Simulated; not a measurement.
P$_{2}$O$_{5}$:
```xyz
28
Lattice="9.7226 0.0000 0.0000 0.0000 4.9495 0.0000 0.0000 0.0000 7.4201" Properties=species:S:1:pos:R:3 pbc="T T T"
P      2.4299     1.2374     5.2998
P      7.2927     3.7121     2.1203
P      2.4314     3.7121     1.5898
P      7.2912     1.2374     5.8303
P      3.8211     1.2374     2.6054
P      5.9015     3.7121     4.8147
P      1.0402     3.7121     6.3154
P      8.6824     1.2374     1.1047
O      2.6798     1.2374     3.7169
O      7.0428     3.7121     3.7032
O      2.1815     3.7121     0.0069
O      7.5411     1.2374     7.4133
O      3.5626     1.2374     6.2135
O      6.1600     3.7121     1.2066
O      1.2987     3.7121     2.5035
O      8.4239     1.2374     4.9166
O      5.2258     1.2374     3.0109
O      4.4968     3.7121     4.4092
O      9.3580     3.7121     6.7209
O      0.3645     1.2374     0.6992
O      1.4287     4.9429     5.3799
O      8.2939     0.0066     2.0402
O      3.4326     0.0066     1.6699
O      6.2900     4.9429     5.7502
O      6.2900     2.4813     5.7502
O      3.4326     2.4681     1.6699
O      8.2939     2.4681     2.0402
O      1.4287     2.4813     5.3799
```

Relaxed with PBE. Special points in fractions of this cell's reciprocal vectors: Γ (0.000, 0.000, 0.000); X (0.500, 0.000, 0.000); S (0.500, 0.500, 0.000); Y (0.000, 0.500, 0.000); Z (0.000, 0.000, 0.500); U (0.500, 0.000, 0.500); R (0.500, 0.500, 0.500); T (0.000, 0.500, 0.500).

### Question
List the band energies nearest the valence-band maximum at these points for DFT-PBE with PAW potentials.

### Answer
In eV from the valence-band maximum; about four levels below and three above (degenerate sets whole), none deeper than 8.9 eV; points with the same levels are listed once.

```
k                    below                above
-  -----------------------  -------------------
Γ   -0.43 -0.36 -0.12 0.00       4.82 5.27 6.37
X  -0.46 -0.46 -0.03 -0.03  5.10 5.10 6.40 6.40
S  -0.26 -0.26 -0.26 -0.26  7.06 7.06 7.06 7.06
Y  -0.44 -0.44 -0.16 -0.16  7.03 7.03 7.07 7.07
Z  -0.41 -0.41 -0.03 -0.03  5.68 5.68 5.89 5.89
U  -0.46 -0.46 -0.01 -0.01  5.67 5.67 5.89 5.89
R  -0.26 -0.26 -0.26 -0.26  6.90 6.90 6.90 6.90
T  -0.32 -0.32 -0.24 -0.24  6.76 6.76 7.06 7.06
```

Space group Pnma. The workflow started from a Materials Project entry (that database holds measured and hypothetical structures alike); the Crystallography Open Database files this formula in space group No. 62, but the cells were not matched. Its standing as an ambient phase is unchecked. The PBE relaxation kept the symmetry of its start; its stability against distortions is not shown here. A crystal of weakly bound layers computed without a dispersion correction: the cell and the soft elastic constants depend strongly on that.

Potentials: the later of the program's two PAW sets.
